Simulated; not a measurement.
ZnSe:
```xyz
2
Lattice="0.0000 2.8168 2.8168 2.8168 0.0000 2.8168 2.8168 2.8168 0.0000" Properties=species:S:1:pos:R:3 pbc="T T T"
Zn     0.0000     0.0000     0.0000
Se     1.4084     1.4084     1.4084
```

This is the PBEsol-relaxed structure.

Question: All from PBEsol (plane waves, PAW), unless another level is named. Predict the electronic dielectric constant ε∞ (DFPT).

Answer: 7.43.

Question: What about the largest static χ(2) component?

Answer: 64 pm/V.

Question: Predict the Born charges (a third of the trace).

Answer: Zn +2.01, Se -2.01 e.

Space group F-43m (zinc blende). Symmetry was held in the PBEsol relaxation. Scalar-relativistic: spin–orbit coupling is off unless named, which matters more the heavier the elements.

Potentials: the earlier of the program's two PAW sets. The files were generated under PBE; for other functionals the program regenerates the frozen cores, and for LDA and PBEsol the local potential too.
